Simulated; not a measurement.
Relaxed-ion elastic tensor of Nb (nearly bcc (W type), R-3m) in GPa (Voigt order), the unnamed program at the PBEsol level (PAW); density 8.81 g/cm³, 17.52 Å³ per atom.

```
  224    145    169  -20.8    0.0    0.0
  145    224    169   20.8    0.0    0.0
  169    169    221    0.0    0.0    0.0
-20.8   20.8    0.0   40.1    0.0    0.0
  0.0    0.0    0.0    0.0   40.1  -20.8
  0.0    0.0    0.0    0.0  -20.8   39.4
```

Task: Is the crystal mechanically stable?

Result: Yes: the smallest eigenvalue of C is 18.9 GPa.

Task: Work out the Voigt, Reuss and Hill averages.

Result: K_V = 182, K_R = 181, K_H = 181; G_V = 36.4, G_R = 27.4, G_H = 31.9 GPa.

Task: Give Young's modulus, Poisson's ratio, Pugh's ratio and the universal anisotropy index.

Result: E = 9KG/(3K + G) = 90.4 GPa; ν = 0.42; K/G = 5.69 (ductile by the Pugh limit of 1.75); A_U = 5G_V/G_R + K_V/K_R − 6 = 1.65.

Task: Estimate the sound speeds and the Debye temperature.

Result: v_l = √((K + 4G/3)/ρ) = 5040 m/s, v_t = √(G/ρ) = 1900 m/s, mean 2160 m/s; Θ = (h/k)(3n/4πV)^(1/3) v_m = 248 K.

Task: How much does each axis shrink under pressure?

Result: Linear compressibilities β_i = Σ_j S_ij (j = 1 to 3): x 2.1, y 2.1, z 1.3 per TPa (z along the threefold axis). The difference belongs to this distorted cell: in undistorted bcc Nb, cubic symmetry makes all three equal.

The cell lies within 0.15 Å of space group Im-3m (bcc (W type)), the stable form of Nb, so the lower symmetry is probably a remainder of the relaxation and the tensor is that of a slightly distorted bcc crystal, not of its equilibrium. The cell was relaxed with PBEsol under the symmetry of its start. The run is not spin-polarised. As this level gives no gap, shear constants depend on the k-mesh and smearing (Fermi–Dirac, 0.1 eV here). On the denser mesh and wider smearing of the elastic run this cell carries a stress of 1.1 GPa.

Potentials: the earlier of the program's two PAW sets. The files were generated under PBE; for other functionals the program regenerates the frozen cores, and for LDA and PBEsol the local potential too.
